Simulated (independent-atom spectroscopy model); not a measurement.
**Ion backscattering of Si₄P₄Os**

Material: Si₄P₄Os, density 4.674 g/cm³ (from a DFT-relaxed cell). Simulated ion backscattering from a thin film (Rutherford cross sections with L'Ecuyer screening, mean atomic weights, no energy loss or resonances); ideal resolution, and atoms about as light as the ion give no peak.

Input settings:

```yaml
task: "rbs"
elements: ["Si", "P", "Os"]
counts: [4, 4, 1]
density: 4.674   # g/cm^3
ion: "He"
ion_energy: 2.0   # MeV
scattering_angle: 160   # deg
```

Conditions: 2 MeV ⁴He ions, scattering angle 160°.

```csv
energy (keV),assignment,relative intensity,kinematic factor,cross section (b/sr)
1146,Si,13.3,0.5731,0.259
1208,P,15.3,0.6040,0.300
1843,Os,100.0,0.9216,7.82
```
